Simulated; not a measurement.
The 4H polytype of diamond (sp³ carbon, space group P6_3/mmc, No. 194; C on 4e, C on 4f) at seven volumes, DFT-r²SCAN with PAW potentials, shape and atoms relaxed at each. One row is withheld.

```csv
V (Å³/atom),P (GPa),gap on the k-mesh (eV)
5.138,50.50,5.05
5.308,31.25,4.97
5.477,14.53,4.89
5.646,0.00,4.81
5.816,-12.63,4.73
5.985,-23.60,4.66
6.155,?,?
```

Task: Fit the shown pressures and predict the withheld one.

Result: P = (3/2)B₀(x^(7/2) − x^(5/2))[1 + (3/4)(B′ − 4)(x − 1)] with x = (V₀/V)^(2/3). Least squares on the six rows gives V₀ = 5.647 Å³/atom, B₀ = 451 GPa, B′ = 3.64. At V = 6.155, x = 0.9442 and P = -33.20 GPa. The run itself gave -33.14 GPa.

Task: Do the same for the gap.

Result: A parabola in y = ln(V/V₀) gives E_g = 4.81 + (-2.6)y + (0)y² eV; at y = 0.0861 that is 4.58 eV. The run gave 4.59 eV.

The first step of the workflow began from a Materials Project structure, measured or hypothetical. It stacks diamond's layers in another order than cubic diamond or lonsdaleite (2H), and isn't graphite, which has the same space group. The gaps are read on a 13×13×4 k-mesh, which can miss the band edges, so they are upper bounds to this functional's gap. Symmetry was held in the r²SCAN relaxation; phonons on a q-mesh show no instability.

Potentials: the later of the program's two PAW sets.
